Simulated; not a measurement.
TiRh3 (I4/mmm), relaxed with PBEsol (plane waves, PAW): a = 3.8257 Å, b = 3.8257 Å, c = 7.5481 Å, α = 90.00°, β = 90.00°, γ = 90.00°.

- ΔH_f (eV/atom) = -0.53
- B₀ by P(V) fit (GPa) = 253

**Question.** The same phase is relaxed and computed with r²SCAN in the same code. What are the cell and these values now?

**Answer.** a = b = 3.8496 Å, c = 7.5809 Å, α = β = γ = 90.00°.

* **ΔH_f (eV/atom)**: -0.55
* **B₀ by P(V) fit (GPa)**: 245

Constructed cells (a structure type filled with these elements, in neither database checked): TiRh3, I4/mmm (Rh on 2b, Rh on 4d, Ti on 2a). All cells were relaxed under the symmetry of their starts (and spin orders); stability against distortions was not tested throughout. Named crystals with no word on spin ran without spin polarisation. Spin–orbit coupling is left out wherever it is not named.

Potentials: the earlier of the program's two PAW sets. The files were generated under PBE; for other functionals the program regenerates the frozen cores, and for LDA and PBEsol the local potential too.

The program is a plane-wave DFT code.

Formation energies count from the lowest solids of the elements computed at the same level, not from gases.
